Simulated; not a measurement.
YCuO$_{2}$:
```
YCuO2
1.0
    1.77762     1.02631     5.70802
   -1.77762     1.02631     5.70802
    0.00000    -2.05262     5.70802
Y Cu O
1 1 2
Direct
  0.50000   0.50000   0.50000
  0.00000   0.00000   0.00000
  0.10671   0.10671   0.10671
  0.89329   0.89329   0.89329
```

Relaxed with PBE. Special points in fractions of this cell's reciprocal vectors: Γ (0.000, 0.000, 0.000); T (0.500, 0.500, 0.500); H2 (0.812, 0.188, 0.500); H0 (0.500, -0.188, 0.188); L (0.500, 0.000, 0.000); S0 (0.344, -0.344, 0.000); S2 (0.656, 0.000, 0.344); F (0.500, 0.000, 0.500).

**Question.** List the band energies nearest the valence-band maximum at these points for PBE (plane waves, PAW).

**Answer.** In eV from the valence-band maximum; about four levels below and three above (degenerate sets whole), none deeper than 8.9 eV; points with the same levels are listed once.

| k | below | above |
|---|---|---|
| Γ | -1.01 -1.01 -0.64 -0.64 | 2.66 4.86 4.86 |
| T | -1.00 -1.00 0.00 0.00 | 4.04 4.17 4.81 4.81 |
| H2 | -0.90 -0.44 -0.23 -0.05 | 3.70 4.50 5.06 |
| L | -0.74 -0.20 -0.17 -0.03 | 2.69 4.30 5.55 |
| S0 | -0.92 -0.45 -0.20 -0.05 | 3.62 4.56 5.03 |
| F | -0.74 -0.60 -0.42 -0.10 | 3.55 4.25 4.99 |

Space group R-3m. The workflow started from a Materials Project entry (that database holds measured and hypothetical structures alike); the Crystallography Open Database copy checked does not list it. Its standing as an ambient phase is unchecked. Symmetry was held in the PBE relaxation; its stability against distortions is not shown here. The run is not spin-polarised. No Hubbard U is applied. Spin–orbit coupling is left out wherever it is not named.

Potentials: the later of the program's two PAW sets.
